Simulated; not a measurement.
Sensitivity of the gradients in CoPdO2 to the input

This input was run with an electronic-structure code:

```yaml
crystal:
  lattice:
    - [1.4224995077, 0.8212804737, 5.96]
    - [-1.4224995077, 0.8212804737, 5.96]
    - [0.0, -1.6425609474, 5.96]
  atoms:
    - { symbol: Co, position: [0.5, 0.5, 0.5], spin: 3.0 }
    - { symbol: Pd, position: [0.0, 0.0, 0.0] }
    - { symbol: O, position: [0.11215, 0.11215, 0.11215] }
    - { symbol: O, position: [0.88785, 0.88785, 0.88785] }
magnetization:
  spin_polarized: true
kpoints:
  mp_grid: { grid: [6, 6, 6] }
scf:
  occupations: { method: fermi_dirac, width: 0.05 }
hamiltonian:
  xc: pbe
  pseudopotentials: { kind: paw }
  hubbard: { sites: [{ species: Co, l: d, u_eff: 1.0 }], double_counting: amf }
output:
  forces: true
  stress: true
  populations: true
  efg:
    quadrupole_moments_barn: { Co: 0.42, Pd: 0.66, O: -0.02558 }
    contact_densities: true
basis:
  ecutwfc: "450 eV"
```

It converged. Of its output the block on the nuclei alone is shown, without the SCF iterations, energies, forces and stress (one atom of each set):

```
--- PAW observables at the nuclei: V_zz in 10²¹ V/m², potentials from the cell's mean, atoms counted from 1 ---
  atom   1  Co V_zz =    +1.313125   η = 0.0000   by run symmetry: allowed   C_q = +13.3355 MHz
            electrostatic potential = -3388.505284 V   contact ρ = 114687.534119 e/Å³   contact ρ_s (e/Å³): all electrons -0.000004, valence -0.000005
  atom   2  Pd V_zz =    +4.862029   η = 0.0000   by run symmetry: allowed   C_q = +77.5918 MHz
            electrostatic potential = -7249.064240 V   contact ρ = 865651.422917 e/Å³   contact ρ_s (e/Å³): all electrons -0.000022, valence -0.000011
  atom   3  O  V_zz =    +3.397207   η = 0.0000   by run symmetry: allowed   C_q = -2.1012 MHz
            electrostatic potential = -627.909471 V   contact ρ = 2157.152888 e/Å³   contact ρ_s (e/Å³): all electrons +0.000003, valence +0.000002
```

Problem. Can these gradients be trusted, and how do they compare with a run on standard settings?

Solution. Not as converged values. Against the standard input the change is `kpoints.mp_grid.grid`: [13, 13, 13] → [6, 6, 6]; `hamiltonian.hubbard`: not typed → {sites: [{species: Co, l: d, u_eff: 1.0}], double_counting: amf}; `basis.ecutwfc`: not typed → 450 eV. A site carries the number of its first atom; V_zz in 10²¹ V/m².

```tsv
site	atom	V_zz standard	η standard	V_zz here	η here
Co	1	1.44	0.00	1.31	0.00
Pd	2	5.29	0.00	4.86	0.00
O	3	3.21	0.00	3.40	0.00
```

The largest change of V_zz is on Pd, from 5.29 to 4.86. In per cent, |V_zz| changes by -8 on Pd, +6 on O (all sites that start above 2). SCF iterations: 14 and 21. New warnings: filled band counts differ across k points. In the changed run the k-mesh is coarser than the standard one, so its values aren't converged ones.

On the reference run: The run finds no gap above 0.1 eV (a metal, or nearly one), so the gradients can move by 10 % or more with the k-mesh. Without spin–orbit coupling (the program notes it for Pd) the gradients can shift by some per cent, and by up to a factor of two, as the program warns. Semilocal functionals can leave a metal where correlation in the d or f shell opens a gap in the real compound, and that would change the values at and beside Co. With these PAW files V_zz is typically within 2 to 3 % of all-electron values, but misses above 10 % occur on Co, Pd. The start moments die out, and the run ends without spin.

Run times: of two timed runs behind this (inputs of 4 atoms), the shorter took 20 s of wall time and the longer 66 s, on one thread of Arm Neoverse V1. Launch command: `dft run input.yaml --threads 1 --pin off --max-ram 3072MiB --backend cpu --events-out ev --progress --plain --runs-dir out`. The hosts were shared with other jobs. The program was a development build.
